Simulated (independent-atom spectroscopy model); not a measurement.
**X-ray reflectivity of Ir / SiC**

Simulated: specular X-ray reflectivity by Parratt recursion with Névot-Croce roughness and Henke factors; no beam divergence or background; θ is the grazing angle of incidence, not 2θ. Photon energy 8047.8 eV; layers from the top.

```
layer  density (g/cm³)  thickness (nm)  roughness of its top (nm)
   Ir            21.58            51.3                       0.23
  SiC             3.21       substrate                       0.65
```

```
θ (°)  log₁₀ R
 0.07    -0.01
 0.09    -0.01
 0.11    -0.02
 0.13    -0.02
 0.15    -0.02
 0.17    -0.02
 0.19    -0.03
 0.21    -0.03
 0.23    -0.03
 0.25    -0.04
 0.27    -0.04
 0.29    -0.05
 0.31    -0.05
 0.33    -0.06
 0.35    -0.06
 0.37    -0.07
 0.39    -0.07
 0.41    -0.08
 0.43    -0.09
 0.45    -0.10
 0.47    -0.11
 0.49    -0.12
 0.51    -0.14
 0.53    -0.17
 0.55    -0.21
 0.57    -0.28
 0.59    -0.40
 0.61    -0.55
 0.63    -0.70
 0.65    -0.82
 0.67    -0.94
 0.69    -1.03
 0.71    -1.11
 0.73    -1.25
 0.75    -1.24
 0.77    -1.38
 0.79    -1.46
 0.81    -1.42
 0.83    -1.60
 0.85    -1.66
 0.87    -1.58
 0.89    -1.75
 0.91    -1.87
 0.93    -1.74
 0.95    -1.83
 0.97    -2.05
 0.99    -1.94
 1.01    -1.91
 1.03    -2.13
 1.05    -2.20
```

The reflectivity stays below one half from 0.59° on. Away from its ends the grid shows 4 minima deeper than 0.02 in log₁₀ R, and log₁₀ R is -2.2 at 1.05°.
